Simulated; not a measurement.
Consider the following.

WC2:
```cif
data_C4W2
_chemical_formula_sum 'W2 C4'
_space_group_name_H-M_alt 'P 1'
_space_group_IT_number 1
_cell_length_a 3.23193
_cell_length_b 3.23193
_cell_length_c 9.09688
_cell_angle_alpha 90.000
_cell_angle_beta 90.000
_cell_angle_gamma 120.000
loop_
_space_group_symop_operation_xyz
  'x, y, z'
loop_
_atom_site_label
_atom_site_type_symbol
_atom_site_fract_x
_atom_site_fract_y
_atom_site_fract_z
_atom_site_occupancy
W1 W 0.33333 0.66667 0.25000 1
W2 W 0.66667 0.33333 0.75000 1
C1 C 0.33333 0.66667 0.84218 1
C2 C 0.66667 0.33333 0.34218 1
C3 C 0.66667 0.33333 0.15782 1
C4 C 0.33333 0.66667 0.65782 1
```

This is the LDA-relaxed structure.

### Question
All from LDA (plane waves, PAW), unless another level is named. Give the electronic character.

### Answer
metallic (no gap).

### Question
What about the formation energy from the elements (no fitted shifts)?

### Answer
136 kJ/mol of atoms.

### Question
What about the density of states at the Fermi level?

### Answer
0.20 states/eV per atom (mean over ±0.08 eV).

Space group P6_3/mmc. The start of the workflow was typed in or built on a structure type; neither database checked (COD, Materials Project) lists it. Whether it is the stable phase at ambient conditions was not checked. The cell was relaxed with LDA under the symmetry of its start. At this level the phase is dynamically unstable (imaginary phonons). The run is not spin-polarised. Its formation energy is positive at this level, so the cell may be metastable or incomplete. A crystal of weakly bound layers computed without a dispersion correction: the cell and the soft elastic constants depend strongly on that. The references are the lowest solids computed at this level, not always the standard phases. Scalar-relativistic: spin–orbit coupling is off unless named, which matters more the heavier the elements.

Potentials: the earlier of the program's two PAW sets. The files were generated under PBE; for other functionals the program regenerates the frozen cores, and for LDA and PBEsol the local potential too.
